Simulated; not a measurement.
MoAs4Si2:
```xyz
7
Lattice="3.5871 0.0000 0.0000 -1.7935 3.1065 0.0000 0.0000 0.0000 46.0000" Properties=species:S:1:pos:R:3 pbc="T T F"
As     0.0000     2.0710    18.0996
Si     1.7935     1.0355    19.1898
As     1.7935     1.0355    21.5154
Mo     0.0000     0.0000    23.0000
As     1.7935     1.0355    24.4846
Si     1.7935     1.0355    26.8102
As     0.0000     2.0710    27.9004
```
The layer is periodic in x and y and isolated along z.

Relaxed with r²SCAN+D4. Special points in fractions of this cell's reciprocal vectors: Γ (0.000, 0.000, 0.000); M (0.500, 0.000, 0.000); K (0.333, 0.333, 0.000).

Q: List the band energies nearest the valence-band maximum at these points for plane-wave PAW r²SCAN+D4 with spin–orbit coupling.

A: In eV from the valence-band maximum; about four levels below and three above (degenerate sets whole), none deeper than 8.9 eV; points with the same levels are listed once.

| k | below | above |
|---|---|---|
| Γ | -0.83 -0.83 -0.31 -0.31 | 2.61 2.61 2.77 2.77 2.77 2.77 |
| M | -1.02 -1.02 -0.85 -0.85 | 1.33 1.33 1.47 1.47 |
| K | -1.98 -1.98 -0.18 0.00 | 0.58 0.60 1.12 |

Space group P-6m2 (MA2Z4 (prismatic core, outer Z over the empty site)-type). The layer was typed in or built on a layer type; whether it exists free-standing was not checked. The cell was relaxed with r²SCAN+D4 under the symmetry of its start; whether a distortion lowers the energy is not shown. No spin polarisation was allowed.

Potentials: the later of the program's two PAW sets.
